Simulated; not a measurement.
## Pressure gauges and gaskets: equation-of-state parameters at work

A comparison from first-principles data. Bulk modulus and its pressure derivative give the pressure that a small compression needs; a soft, simple solid makes a sensitive pressure gauge, a stiff one a good anvil or seat.

Si serves as the reference. Hydrostatic compression by 5 % of the volume (V₀/V = 1.0526), no change of phase.

Data:

Levels of theory: B₀, B₀′: r²SCAN, Birch–Murnaghan fit of energy against volume; volume per atom: r²SCAN, relaxed cell.

Definitions used: linear estimate = B₀ × compression; P = (B₀/B₀′)[(V₀/V)^B₀′ − 1]; modulus under load = B₀ + B₀′P; relative pressure = P/P_ref.

| crystal | B₀ (GPa) | B₀′ | V (Å³/atom) | linear estimate (GPa) | Murnaghan pressure (GPa) | modulus there (GPa) | pressure (relative) |
|---|---|---|---|---|---|---|---|
| 6H-AlN | 210 | 3.8 | 10.42 | 11 | 11.89 | 255 | 2.1 |
| Si (diamond type), reference | 96.8 | 4.2 | 20.17 | 4.8 | 5.537 | 120 | 1.00 |
| TeO2 (P2₁2₁2₁, oP12) | 26.9 | 7.1 | 15.85 | 1.3 | 1.663 | 38.7 | 0.30 |
| InAlSb2 (P-4m2, tP4) | 49.5 | 4.6 | 32.16 | 2.5 | 2.862 | 62.7 | 0.52 |

Model phases, started by placing the elements on a structure type or from a typed cell, with no claim that they are known: 6H-AlN. Runs started from generated or typed cells of the structure named: Si. No claim is made that these are known or stable phases: TeO2 (P2₁2₁2₁, oP12); InAlSb2 (P-4m2, tP4). Over 15 meV/atom above the lowest phase of their formula at hand: 6H-AlN (17 meV/atom, r²SCAN). Spin–orbit coupling is left out unless named.

Worked example:

Arithmetic for TeO2 (P2₁2₁2₁, oP12):

linear estimate: 26.9 × 5/100 = 1.3 GPa; P = (26.9/7.1) × (1.0526^7.1 − 1) = 1.663 GPa; modulus there: 26.9 + 7.1 × 1.663 = 38.7 GPa; relative pressure: 1.663/5.537 = 0.30.

Arithmetic for Si:

- linear estimate: 96.8 × 5/100 = 4.8 GPa
- P = (96.8/4.2) × (1.0526^4.2 − 1) = 5.537 GPa
- modulus there: 96.8 + 4.2 × 5.537 = 120 GPa

Result:

By relative pressure (highest first): 6H-AlN (2.1 ± 0.11), Si (1.00 ± 0.051), InAlSb2 (P-4m2, tP4) (0.52 ± 0.026), TeO2 (P2₁2₁2₁, oP12) (0.30 ± 0.015). The ± follows from allowances picked for this note (B₀ 5 %, B₀′ 0.4), carried to first order and added in quadrature, each row's own inputs moving alone; ≈ joins neighbours closer than their two ± added in quadrature.

Caveats:

B₀′ is the least certain number of such a fit, often by half a unit. Where several phases of a formula are at hand, those over 0.1 eV/atom above the lowest were not drawn (by r²SCAN where it compared them, else by the largest value; a layered or molecular lowest phase counts only with a dispersion term); other phases could lie lower still. Values belong to the structures named, which need not be the stable ones; other polymorphs differ. The rows are a sample and no shortlist: familiar crystals first, some related and some not, whatever their agreement with measurement; tables with many equal figures were not kept. Limits of the draw: no layered crystals, B₀′ of 2 to 8; no unfamiliar magnets, and cubic perovskites only if shown or known to be stable. As a rule kept out of such tables: 4f compounds, open-shell compounds run without a Hubbard term, cells found unstable in the tests at hand, cells close to a higher symmetry, and runs set to a pressure or over 12 % in volume from the crystal's fullest run.
